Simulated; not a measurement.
Consider the following.

MoSe2:
Space group P-3m1 (No. 164); a = b = 3.288 Å, c = 7.308 Å, α = β = 90.00°, γ = 120.00°

```tsv
atom	site	symmetry	x	y	z
Mo	1a	-3m.	0.0000	0.0000	0.0000
Se	2d	3m.	0.3333	0.6667	0.2353
```

This is the PBE-relaxed structure.

### Question
All from DFT-PBE with PAW potentials, unless another level is named. Predict the electronic character.

### Answer
metallic (no gap).

### Question
What about the density of states at the Fermi level?

### Answer
0.35 states/eV per atom (mean over ±0.08 eV).

### Question
Predict the formation energy from the elements (no fitted shifts).

### Answer
-0.45 eV/atom.

A made-up cell: these elements were put on the sites of a structure type; the Crystallography Open Database copy checked does not list it. It is not the phase usual at ambient conditions (space group No. 194). Symmetry was held in the PBE relaxation; whether a distortion lowers the energy is not shown. No spin polarisation was allowed. A crystal of weakly bound layers computed without a dispersion correction: the cell and the soft elastic constants depend strongly on that. The references are the lowest solids computed at this level, not always the standard phases. Spin–orbit coupling is left out wherever it is not named.

Potentials: the later of the program's two PAW sets.
